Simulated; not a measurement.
Data:

HfO2:
Space group Pca2₁ (No. 29); a = 5.2472 Å, b = 5.0308 Å, c = 5.0598 Å, α = β = γ = 90.00°

```tsv
atom	site	symmetry	x	y	z
Hf	4a	1	0.0325	0.2670	0.2411
O	4a	1	0.3671	0.0700	0.3808
O	4a	1	0.2321	0.5389	0.4911
```

This is the r²SCAN-relaxed structure.

Task: All from r²SCAN (plane waves, PAW), unless another level is named. Give the Bader charges.

Result: Hf +2.74, O -1.38 to -1.36 e.

Space group Pca2_1. The cell was relaxed with r²SCAN under the symmetry of its start. The run is not spin-polarised. Scalar-relativistic: spin–orbit coupling is off unless named, which matters more the heavier the elements.

Potentials: the earlier of the program's two PAW sets. The files were generated under PBE; for other functionals the program regenerates the frozen cores, and for LDA and PBEsol the local potential too.
